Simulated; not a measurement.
Se (trigonal Se type), relaxed and computed with several functionals (plane waves, PAW). Much of their spread follows the volume that each gives.

```json
[
 {"functional": "PBE", "V (Å³/atom)": "29.85", "B₀ by P(V) fit (GPa)": "4.5"},
 {"functional": "PBE+D3(BJ)", "V (Å³/atom)": "24.49", "B₀ by P(V) fit (GPa)": "22.3"},
 {"functional": "PBEsol", "V (Å³/atom)": "24.10", "B₀ by P(V) fit (GPa)": "22.8"},
 {"functional": "r²SCAN", "V (Å³/atom)": "29.25", "B₀ by P(V) fit (GPa)": "8.6"},
 {"functional": "r²SCAN+D4", "V (Å³/atom)": "27.51", "B₀ by P(V) fit (GPa)": "?"}
]
```

**Question.** Fit a straight line to ln B₀ against ln V and predict the withheld value.

**Answer.** Least squares on the 4 shown rows: ln B₀ = -6.69 × ln V + (24.469), with a scatter of 18 %. For r²SCAN+D4 this gives 9.9. The run itself gave 12.7, further from the line than the scatter: volume alone doesn't set the stiffness here.

Weakly bound layers, chains or molecules computed without a dispersion correction, so cells and soft constants are ill determined: Se, trigonal Se type with PBE; Se, trigonal Se type with PBEsol; Se, trigonal Se type with r²SCAN. All cells were relaxed under the symmetry of their starts (and spin orders); stability against distortions was not tested throughout. Scalar-relativistic: spin–orbit coupling is off unless named, which matters more the heavier the elements.

Potentials: the later of the program's two PAW sets.

The program is a plane-wave DFT code.
